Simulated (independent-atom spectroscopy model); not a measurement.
**TaAg₇S₆: electron backscattering and penetration**

Material: TaAg₇S₆, density 6.124 g/cm³ (from a DFT-relaxed cell). Monte Carlo simulation with 6000 electron tracks, free-atom Dirac elastic cross sections and the Joy-Luo stopping power; no straggling, secondaries or channelling.

Beam tilt 30° from the normal.

```tsv
beam (keV)	backscatter coefficient	mean exit energy / beam energy	depth holding 99 % of tracks (nm)	median deposition depth (nm)	radius holding 90 % of exits (nm)
5	0.39	0.72	170	47	91
7	0.40	0.73	280	80	150
25	0.42	0.74	2100	610	1200
```

Run: 1.1 s of CPU time on 1 thread of Intel(R) Xeon(R) Processor @ 2.60GHz (shared host), peak memory 0.87 GiB.
